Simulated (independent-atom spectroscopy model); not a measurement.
# Ion backscattering of PrNi₄Sn₂

Material: PrNi₄Sn₂, density 8.738 g/cm³ (from a DFT-relaxed cell). Simulated ion backscattering from a thin film (Rutherford cross sections with L'Ecuyer screening, mean atomic weights, no energy loss or resonances); ideal resolution, and atoms about as light as the ion give no peak.

Conditions: 1.5 MeV ⁴He ions, scattering angle 165°.

```
energy (keV)  assignment  relative intensity  kinematic factor  cross section (b/sr)
        1147          Ni                62.7            0.7645                  1.84
        1314          Sn               100.0            0.8758                  5.87
        1341          Pr                69.5            0.8943                  8.16
```

Task: How do the shares of the listed intensity compare with the atomic fractions?

Result: Sn: 43.1 % of the intensity, 28.6 % of the atoms; Pr: 29.9 % of the intensity, 14.3 % of the atoms; Ni: 27.0 % of the intensity, 57.1 % of the atoms. The Rutherford cross section grows roughly as Z².
